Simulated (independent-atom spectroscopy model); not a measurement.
# Bi₃ClO₄: X-ray fluorescence

Material: Bi₃ClO₄, density 8.08 g/cm³ (from a cell in the Crystallography Open Database). Simulated primary fluorescence of a thick homogeneous sample (Sherman equation, xraylib cascade cross sections); no secondary enhancement or detector response. Only a fixed set of main lines is modelled (Kα, Kβ; from Sc Lℓ, Lη, Lα, Lβ1-4,6,15, Lγ1-3; from Gd Mα and Mβ, which are rough), and Siegbahn partners within 80 eV are merged at their weighted mean. Lines under 1 keV or 0.3 % are left out.

Conditions: 20.216 keV photons, incidence 30°, take-off 60° from the surface.

```tsv
energy (keV)	assignment	relative intensity	depth (μm)
2.422	Bi Mα1,2	4.1	1.1
2.525	Bi Mβ	2.5	1.2
9.419	Bi Lℓ	5.0	4.0
10.731	Bi Lα2	11.2	4.6
10.839	Bi Lα1	100.0	4.7
11.712	Bi Lη	1.9	5.1
12.480	Bi Lβ6	1.7	5.4
12.691	Bi Lβ4	6.7	5.4
12.976	Bi Lβ2,15	25.6	5.5
13.024	Bi Lβ1	76.0	5.6
13.211	Bi Lβ3	7.5	5.6
15.248	Bi Lγ1	13.3	4.7
15.582	Bi Lγ2	1.5	4.8
15.709	Bi Lγ3	1.8	4.9
```

The depth is the 1/e sampling depth of each line in this geometry.

No peak is listed for Cl, O: its lines are not excited, lie outside the range or fall under the cut.
